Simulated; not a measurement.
In the unnamed program at the PBEsol level (PAW), TiS$_{2}$ in the cubic phase (Fd-3m; Ti on 16c, S on 32e) relaxes to a = 9.620 Å. Ti has 6 nearest neighbours from 2.41 Å (octahedral); S has 3 nearest neighbours from 2.41 Å (trigonal pyramidal). Its formation energy from the elements is -1332 meV/atom, with no fitted shifts.

Electronic character: metallic (no gap).

The bulk modulus is 52.3 GPa. The relaxed-ion elastic constants in GPa are C11 = 81.7, C12 = 37.3, C44 = 38.3. The elastic constants imply a Debye temperature near 379 K. Bader charges are Ti +1.70, S -0.85 e.

The workflow started from a Materials Project entry (that database holds measured and hypothetical structures alike); the Crystallography Open Database copy checked does not list it. It is not the phase usual at ambient conditions (space group No. 164). The PBEsol relaxation kept the symmetry of its start; whether a distortion lowers the energy is not shown. No spin polarisation was allowed. A small band overlap can be real or an error of a semilocal functional. As this level gives no gap, shear constants depend on the k-mesh and smearing (Fermi–Dirac, 0.1 eV here). The references are the lowest solids computed at this level, not always the standard phases.

Potentials: the later of the program's two PAW sets.
